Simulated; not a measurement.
Consider the following.

Si (space group Pm-3n)

```xyz
8
Lattice="4.8663 0.0000 0.0000 0.0000 4.8663 0.0000 0.0000 0.0000 4.8663" Properties=species:S:1:pos:R:3 pbc="T T T"
Si     1.2166     0.0000     2.4332
Si     3.6497     0.0000     2.4332
Si     0.0000     2.4332     1.2166
Si     0.0000     2.4332     3.6497
Si     2.4332     1.2166     0.0000
Si     2.4332     3.6497     0.0000
Si     0.0000     0.0000     0.0000
Si     2.4332     2.4332     2.4332
```

E(V) scan at fixed shape, V₀ the volume above. Symmetry pins the atoms to their sites.

Calculation: PBEsol (plane waves to 420 eV, PAW, scalar-relativistic). k mesh 10×10×10 (Γ-centred), Fermi-Dirac smearing 0.05 eV. E stands for the smeared free energy. Compression counts positive. Si was placed on the given prototype; in this space group it isn't among the measured cells at hand, so whether it has been observed is unchecked; the measured ambient cells at hand have space group No. 227. Si was relaxed with its symmetry unable to fall. The zero of ΔE is the relaxed starting cell.

The scan covers V/V₀ from 0.900 to 1.100 in 11 points.

Task: What bulk modulus B₀ follows from a third-order Birch-Murnaghan fit?

Result: 91.7 GPa.

Task: What is the fitted pressure derivative B₀′?

Result: 4.3.

(Under strain, the slope of the energy per volume gives the stress and its curvature an elastic modulus.)
